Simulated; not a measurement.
## All-electron card of LuAgO2

```
Lu Ag O
1.0
     1.68680    0.97388    6.19663
    -1.68680    0.97388    6.19663
     0.00000   -1.94775    6.19663
Lu Ag O
1 1 2
Direct
  0.50000 0.50000 0.50000
  0.00000 0.00000 0.00000
  0.88890 0.88890 0.88890
  0.11110 0.11110 0.11110
```

Atoms are numbered in the order listed.

The cell is the one relaxed in the Materials Project (mp-1018025), not relaxed further here; entries there can be hypothetical.

Spin–orbit coupling is left out, though it moves levels of the heavy atoms by tenths of an eV or more.

Levels of theory: DFT, r2SCAN, all-electron LAPW, scalar-relativistic; DFT, r2SCAN, PAW with the program's default frozen-core files, scalar-relativistic.

For LAPW: a Γ-centred 9×9×9 k mesh, Fermi–Dirac smearing of 0.02 eV, basis error target 1 meV/atom, no spin polarisation. PAW takes a cutoff of 500 eV at this cell (files made with PBE, cores remade for this functional). The runs share mesh, smearing and spin set-up. Values come from LAPW unless marked.

```
Pressure at this cell                                                                                                  : 2.92 GPa
Band gap                                                                                                               : 2.50 eV, indirect from L (0.5, 0, 0) to Γ
Stress xx, yy, zz (compression positive)                                                                               : 3.17, 3.17, 2.44 GPa
Largest force                                                                                                          : 0.318 eV/Å on O3
Smallest direct gap on the path                                                                                        : 3.24 eV
Löwdin charges (with 0.12 e of the cell spilling out of the atomic basis, so their sizes and signs hang on that basis) : Lu1 1.00, Ag2 0.61, O3 -0.74 e
Bader charges (from the PAW run)                                                                                       : Lu1 +2.19, Ag2 +0.49, O3 -1.34 e
Volume per atom                                                                                                        : 15.27 Å³
```

Of two timed runs behind this (inputs of 4 atoms), the shorter took 40 s of wall time and the longer 1.8 min, on one thread of Intel Xeon 6975P-C (Granite Rapids). Launch command: `dft run input.yaml --threads 1 --pin off --max-ram 4096MiB --backend cpu --events-out ev --progress --plain --runs-dir out`. The hosts were shared, so the times are rough. The program was a development build.
